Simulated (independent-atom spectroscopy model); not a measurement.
Microprobe k-ratios of ThMg₂

Material: ThMg₂, density 5.923 g/cm³ (from a cell in the Crystallography Open Database). Simulated microprobe data: single-scattering Monte Carlo (8000 tracks, Dirac elastic cross sections, Joy-Luo stopping), k-ratios against notional pure-element standards, absorption on the way out, no fluorescence or Coster-Kronig feeding. H to Be give no line.

Beam 10 keV at normal incidence, take-off angle 40°.

```tsv
line	mass share (%)	k-ratio	k / mass fraction	escaping fraction	mean depth (nm)
Th Mα	82.7	0.734	0.89	0.91	150
Mg Kα	17.3	0.163	0.94	0.59	170
```

Run: 1.3 s of CPU time on 1 thread of Intel(R) Xeon(R) Processor @ 2.60GHz (shared host), peak memory 0.87 GiB. The time includes the standards where they had not yet been cached.
